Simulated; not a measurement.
Theory: DFT PBE, scalar-relativistic, plane waves, PAW. All cells share a 420 eV cutoff and Γ-centred k meshes spaced at most 0.3 Å⁻¹ (0.19 for metals, 2π included).

All energies are static (0 K, no zero-point motion). The comparison covers the computed candidates alone. The k mesh leaves about 4 meV/atom of noise in metals. No run is spin-polarised.

Which of these relaxed structures of Ca4As2O is the lowest in energy?
A.

```cif
data_structure
_symmetry_space_group_name_H-M 'I4/mmm'
_symmetry_Int_Tables_number 139
_cell_length_a 4.5574
_cell_length_b 4.5574
_cell_length_c 15.4800
_cell_angle_alpha 90.000
_cell_angle_beta 90.000
_cell_angle_gamma 90.000
_cell_volume 321.52
loop_
_atom_site_label
_atom_site_type_symbol
_atom_site_symmetry_multiplicity
_atom_site_Wyckoff_symbol
_atom_site_fract_x
_atom_site_fract_y
_atom_site_fract_z
_atom_site_occupancy
Ca1 Ca 4 e 0.50000 0.50000 0.17168 1
Ca2 Ca 4 c 0.50000 0.00000 0.00000 1
As1 As 4 e 0.50000 0.50000 0.36276 1
O1 O 2 b 0.50000 0.50000 0.00000 1
```

B.

```cif
data_structure
_symmetry_space_group_name_H-M 'P4/mmm'
_symmetry_Int_Tables_number 123
_cell_length_a 6.8747
_cell_length_b 6.8747
_cell_length_c 3.8621
_cell_angle_alpha 90.000
_cell_angle_beta 90.000
_cell_angle_gamma 90.000
_cell_volume 182.53
loop_
_atom_site_label
_atom_site_type_symbol
_atom_site_symmetry_multiplicity
_atom_site_Wyckoff_symbol
_atom_site_fract_x
_atom_site_fract_y
_atom_site_fract_z
_atom_site_occupancy
Ca1 Ca 4 j 0.22793 0.22793 0.00000 1
As1 As 2 e 0.50000 0.00000 0.50000 1
O1 O 1 a 0.00000 0.00000 0.00000 1
```

A. The I4/mmm (No. 139) one; the other lies 216 meV/atom higher.

Wall time of the runs, where recorded: PBE cell relaxation (5 runs), 3.1 s to 4.2 min each on 1 to 4 threads; PBE relaxation (2 atoms), 87 s on one thread. They ran on various Arm Neoverse and Intel Xeon processors (where recorded). Launch command of the longest: `dft run input.yaml --threads 1 --pin off --max-ram 2560MiB --backend cpu --events-out ev --progress --plain --runs-dir out`. This isn't a like-for-like benchmark. Some hosts were shared with other jobs. The program was a development build.
